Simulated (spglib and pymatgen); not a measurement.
Space group R3m, hexagonal axes (No. 160); a = b = 3.8061 Å, c = 28.0558 Å, α = β = 90.00°, γ = 120.00°

```tsv
atom	site	symmetry	x	y	z
Zn	3a	3m	0.0000	0.0000	0.0000
Zn	3a	3m	0.0000	0.0000	0.2223
Zn	3a	3m	0.0000	0.0000	0.4446
S	3a	3m	0.0000	0.0000	0.0833
S	3a	3m	0.0000	0.0000	0.5278
S	3a	3m	0.0000	0.0000	0.3054
```

### Question
Expand the sites to the full conventional cell.

### Answer
18 atoms, in fractional coordinates:

```json
[
 {"atom": "Zn", "x": "0.0000", "y": "0.0000", "z": "0.0000"},
 {"atom": "Zn", "x": "0.3333", "y": "0.6667", "z": "0.6667"},
 {"atom": "Zn", "x": "0.6667", "y": "0.3333", "z": "0.3333"},
 {"atom": "Zn", "x": "0.0000", "y": "0.0000", "z": "0.2223"},
 {"atom": "Zn", "x": "0.3333", "y": "0.6667", "z": "0.8890"},
 {"atom": "Zn", "x": "0.6667", "y": "0.3333", "z": "0.5556"},
 {"atom": "Zn", "x": "0.0000", "y": "0.0000", "z": "0.4446"},
 {"atom": "Zn", "x": "0.3333", "y": "0.6667", "z": "0.1113"},
 {"atom": "Zn", "x": "0.6667", "y": "0.3333", "z": "0.7779"},
 {"atom": "S", "x": "0.0000", "y": "0.0000", "z": "0.0833"},
 {"atom": "S", "x": "0.3333", "y": "0.6667", "z": "0.7500"},
 {"atom": "S", "x": "0.6667", "y": "0.3333", "z": "0.4167"},
 {"atom": "S", "x": "0.0000", "y": "0.0000", "z": "0.5278"},
 {"atom": "S", "x": "0.3333", "y": "0.6667", "z": "0.1945"},
 {"atom": "S", "x": "0.6667", "y": "0.3333", "z": "0.8611"},
 {"atom": "S", "x": "0.0000", "y": "0.0000", "z": "0.3054"},
 {"atom": "S", "x": "0.3333", "y": "0.6667", "z": "0.9721"},
 {"atom": "S", "x": "0.6667", "y": "0.3333", "z": "0.6387"}
]
```

The structure is the DFT-relaxed one (GGA, GGA+U or r2SCAN) of Materials Project entry mp-555763. Worked out with spglib and pymatgen to 0.01 Å.
